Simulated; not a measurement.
SnSe (Pnma), relaxed and computed with several functionals (plane waves, PAW).

```json
[
 {"functional": "PBE+D3(BJ)", "a (Å)": "11.512", "c (Å)": "4.371", "V (Å³/atom)": "26.26", "gap (eV)": "0.43", "ΔH_f (eV/atom)": "-0.46", "electron conductivity mass (mₑ)": "0.13"},
 {"functional": "LDA", "a (Å)": "11.333", "c (Å)": "4.313", "V (Å³/atom)": "25.16", "gap (eV)": "0.33", "ΔH_f (eV/atom)": "-0.43", "electron conductivity mass (mₑ)": "0.100"},
 {"functional": "r²SCAN+D4", "a (Å)": "11.673", "c (Å)": "4.650", "V (Å³/atom)": "27.97", "gap (eV)": "0.98", "ΔH_f (eV/atom)": "-0.48", "electron conductivity mass (mₑ)": "0.25"}
]
```

Weakly bound layers, chains or molecules computed without a dispersion correction, so cells and soft constants are ill determined: SnSe, Pnma (Sn on 4c, Se on 4c) with LDA. All cells were relaxed under the symmetry of their starts (and spin orders); stability against distortions was not tested throughout. Spin–orbit coupling is left out wherever it is not named.

Potentials: the earlier of the program's two PAW sets. The files were generated under PBE; for other functionals the program regenerates the frozen cores, and for LDA and PBEsol the local potential too.

The program is a plane-wave DFT code.

Formation energies count from the lowest solids of the elements computed at the same level, not from gases.
